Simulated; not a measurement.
Li₂O (anti-fluorite, Fm-3m) under volume change, DFT-PBE with PAW potentials, scaled uniformly.

```
V (Å³/atom)  E − E(relaxed) (meV/atom)  P (GPa)  gap on the k-mesh (eV)
-----------  -------------------------  -------  ----------------------
7.506                             19.4     9.00                    5.17
7.753                              8.2     5.56                    5.10
8.001                              2.0     2.58                    5.04
8.248                              0.0     0.02                    4.98
8.496                              1.7    -2.20                    4.93
8.743                              6.6    -4.12                    4.82
8.991                             14.3    -5.78                    4.63
```

Question: What does a third-order Birch–Murnaghan fit give for V₀, B₀ and B′?

Answer: V₀ = 8.25 Å³/atom, B₀ = 79.4 GPa, B′ = 3.8.

Question: Does the gap change evenly with volume over this range?

Answer: No. The gap on this mesh falls nearly evenly from 5.17 eV at 7.506 Å³/atom to 4.93 eV at 8.496 Å³/atom, then faster, to 4.82 and 4.63 eV in the last two steps. A straight line through all seven points would therefore overstate the response near equilibrium.

The PBE relaxation started from a rhombohedrally distorted, larger cell and ended in the cubic structure. The volume moved by -18 % on the way, so this change is no measure of PBE's error for the cubic crystal.

Potentials: the later of the program's two PAW sets.
